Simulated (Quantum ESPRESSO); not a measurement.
```
Li6O6Te
1.0
    3.92880     2.26829     2.30989
   -3.92880     2.26829     2.30989
    0.00000    -4.53659     2.30989
Li Te O
6 1 6
Direct
  0.70107   0.91557   0.40647
  0.29893   0.08443   0.59353
  0.40647   0.70107   0.91557
  0.59353   0.29893   0.08443
  0.91557   0.40647   0.70107
  0.08443   0.59353   0.29893
  0.00000   0.00000   0.00000
  0.77938   0.67663   0.06439
  0.22062   0.32337   0.93561
  0.06439   0.77938   0.67663
  0.93561   0.22062   0.32337
  0.67663   0.06439   0.77938
  0.32337   0.93561   0.22062
```
Geometry: a computed entry of the Materials Project; it was not checked against measured cells. It is Li6TeO6 in R-3; whether this form has been observed was not checked. Stability against distortions was not tested. Forces on the atoms reach 1.28 eV/Å at this level.

A lattice sum over point charges, one formal value an element (Li +1, Te +6, O -2), with no Sternheimer factor, costs far less than a self-consistent run. Taken along the main axis of each site's self-consistent tensor, it gives:

```tsv
site	V along that axis, point charges (a.u.)
Te (atom 7)	-0.005
O (atoms 8, 9, 10, 11, 12, 13)	0.191
```

**Question.** How do the values of PBE PAW (JTH datasets; density from pw.x of a modified build of Quantum ESPRESSO, gradients reconstructed from it by a script) compare?

**Answer.** 
```tsv
site	Vzz, PAW (a.u.)	PAW over point charges
Te	0.072	-14
O	1.175	6.2
```
Along that axis the sign differs on Te.  Cores are frozen. Against all-electron runs on small test molecules, this scheme's |Vzz| missed by −2 to +6 % on O. Te had no test against all-electron runs. Spin–orbit coupling is left out, a limit on Te.
